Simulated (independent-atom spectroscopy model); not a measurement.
# X-ray reflectivity of MoSe₂ / SrTiO₃

Model calculation of the specular X-ray reflectivity by Parratt recursion with Névot-Croce roughness and Henke factors; no beam divergence or background; θ is the grazing angle of incidence, not 2θ. Photon energy 6930.3 eV; layers from the top.

```tsv
layer	density (g/cm³)	thickness (nm)	roughness of its top (nm)
MoSe₂	6.77	19.1	0.63
SrTiO₃	5.12	substrate	0.41
```

(θ (°), log₁₀ R): (0.100, -0.01), (0.150, -0.02), (0.200, -0.03), (0.250, -0.04), (0.300, -0.06), (0.350, -0.09), (0.400, -0.25), (0.450, -0.78), (0.500, -1.35), (0.550, -1.35), (0.600, -1.59), (0.650, -2.04), (0.700, -2.21), (0.750, -2.14), (0.800, -2.25), (0.850, -2.56), (0.900, -2.88), (0.950, -2.85), (1.000, -2.78), (1.050, -2.90), (1.100, -3.21), (1.150, -3.50), (1.200, -3.42), (1.250, -3.33), (1.300, -3.43), (1.350, -3.73), (1.400, -4.06), (1.450, -3.97), (1.500, -3.83), (1.550, -3.90), (1.600, -4.18), (1.650, -4.58), (1.700, -4.52), (1.750, -4.33), (1.800, -4.34), (1.850, -4.59), (1.900, -5.05), (1.950, -5.12), (2.000, -4.84), (2.050, -4.78), (2.100, -4.98), (2.150, -5.46), (2.200, -5.78), (2.250, -5.39), (2.300, -5.24), (2.350, -5.36), (2.400, -5.80), (2.450, -6.49), (2.500, -6.00), (2.550, -5.71)

The reflectivity stays below one half from 0.45° on. Away from its ends the grid shows 8 minima deeper than 0.02 in log₁₀ R, and log₁₀ R is -5.7 at 2.55°.
